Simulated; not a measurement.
SnPbSe$_{2}$:
```yaml
crystal:
  lattice:
    - [2.12925, 1.22933, 6.96196]
    - [-2.12925, 1.22933, 6.96196]
    - [0.00000, -2.45865, 6.96196]
  atoms:
    - { symbol: Sn, position: [0.50000, 0.50000, 0.50000] }
    - { symbol: Pb, position: [0.00000, 0.00000, 0.00000] }
    - { symbol: Se, position: [0.75278, 0.75278, 0.75278] }
    - { symbol: Se, position: [0.24722, 0.24722, 0.24722] }
```

Relaxed with PBEsol. Special points in fractions of this cell's reciprocal vectors: Γ (0.000, 0.000, 0.000); T (0.500, 0.500, 0.500); H2 (0.813, 0.187, 0.500); H0 (0.500, -0.187, 0.187); L (0.500, 0.000, 0.000); S0 (0.344, -0.344, 0.000); S2 (0.656, 0.000, 0.344); F (0.500, 0.000, 0.500).

Q: List the band energies nearest the Fermi level at these points for PBEsol with spin–orbit coupling (plane waves, PAW).

A: In eV from the Fermi level; about four levels below and three above (degenerate sets whole), none deeper than 8.9 eV; points with the same levels are listed once.

```json
[
 {"k": "Γ", "below": "-1.76 -1.76 -0.25 -0.25", "above": "0.27 0.27 1.02 1.02"},
 {"k": "T", "below": "-1.12 -1.12 -1.08 -1.08", "above": "1.46 1.46 1.65 1.65"},
 {"k": "H2", "below": "-1.94 -1.94 -1.44 -1.44", "above": "1.76 1.76 2.23 2.23"},
 {"k": "L", "below": "-2.46 -2.46 -2.10 -2.10", "above": "2.36 2.36 2.65 2.65"},
 {"k": "S0", "below": "-2.20 -2.20 -0.86 -0.86", "above": "1.12 1.12 2.54 2.54"},
 {"k": "F", "below": "-1.75 -1.75 -0.27 -0.27", "above": "0.29 0.29 1.04 1.04"}
]
```

Space group R-3m. The first step of the workflow began from a Materials Project structure, measured or hypothetical; the Crystallography Open Database copy checked does not list it. With Sn and Pb taken as one species the cell has the higher symmetry Fm-3m, so it may be an ordered model of a mixed-site phase. Its standing as an ambient phase is unchecked. Symmetry was held in the PBEsol relaxation; of distortions, only those at the zone centre were tested. On the 8×8×8 mesh the bands leave a gap of 0.51 eV, with the Fermi level inside it; between mesh points the gap may be smaller.

Potentials: the later of the program's two PAW sets.
